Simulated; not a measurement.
# HfTa: competing structures

Method: DFT PBE, scalar-relativistic, plane waves, PAW. All cells share a 420 eV cutoff and Γ-centred k meshes spaced at most about 0.3 Å⁻¹ (about 0.25 or finer for metals, 2π included). No spin polarisation.

Formation energies are uncorrected and refer to the elements' standard structures at the same level.

All energies are static (0 K, no zero-point motion). Larger cells and other orderings weren't all tried, so the list isn't exhaustive. These runs have no spin–orbit coupling, which can matter for Hf and Ta.

Invented guesses and database cells were relaxed alike, and ends that match in structure were merged. ΔE counts from the first row. Coordination counts all near atoms (those within 1.25 times the shortest distance at each site; a plus sign parts nearer from farther groups). The ends were matched against large subsets of the Crystallography Open Database and the Materials Project, so a missing match doesn't prove that a structure is unreported.

```tsv
#	reached from	type and space group	atoms	Å³/atom	coordination	ΔE (meV/atom)	gap on mesh (eV)	in databases
1	a Materials Project cell	Cmmm (No. 65)	2	20.0	Hf 8+6, Ta 8+6	0	0.00	Materials Project
2	caesium chloride type (Pm-3m)	caesium chloride, Pm-3m (No. 221)	2	20.1	Hf 8+6, Ta 8+6	34	0.00	no match
3	CaSi type (Cmcm)	Cmcm (No. 63)	4	21.0	Hf 9+2, Ta 9	187	0.00	no match
4	TmAs type (Fm-3m)	rock salt, Fm-3m (No. 225)	2	22.5	Hf 6, Ta 6	1016	0.00	no match
5	wurtzite type (P6_3mc), changed on relaxing	P6_3/mmc (No. 194)	4	28.0	Hf 5, Ta 5	1725	0.00	no match
```

The lowest: Space group Cmmm (No. 65), orthorhombic, a = 3.426 Å, b = 4.809 Å, c = 4.858 Å. Hf is surrounded by 4 Hf at 2.95 Å, 4 Ta at 2.97 Å, 4 Ta at 3.42 Å and 2 Hf at 3.43 Å; Ta is surrounded by 4 Ta at 2.95 Å, 4 Hf at 2.97 Å, 4 Hf at 3.42 Å and 2 Ta at 3.43 Å. Its energy over the elements is +0.16 eV/atom. The separate elements lie lower, so it is unstable against them. Materials Project cells can be hypothetical, and an observed structure of this formula, if there is one, may be missing.

```xyz
2
Lattice="1.7129 -2.4046 0.0000 1.7129 2.4046 0.0000 0.0000 0.0000 4.8575" Properties=species:S:1:pos:R:3 pbc="T T T"
Hf    0.0000    0.0000    0.0000
Ta    1.7129    0.0000    2.4288
```

The second: Space group Pm-3m (No. 221), cubic, a = 3.424 Å. Around Hf lie 8 Ta at 2.97 Å and 6 Hf at 3.42 Å; Ta has 8 Hf at 2.97 Å and 6 Ta at 3.42 Å. Counting all near atoms, the first and the second both have Hf 8+6, Ta 8+6. Cells relaxed within their symmetry can be saddle points. Some candidate types were left out of the draw beforehand, so a known form may be missing.
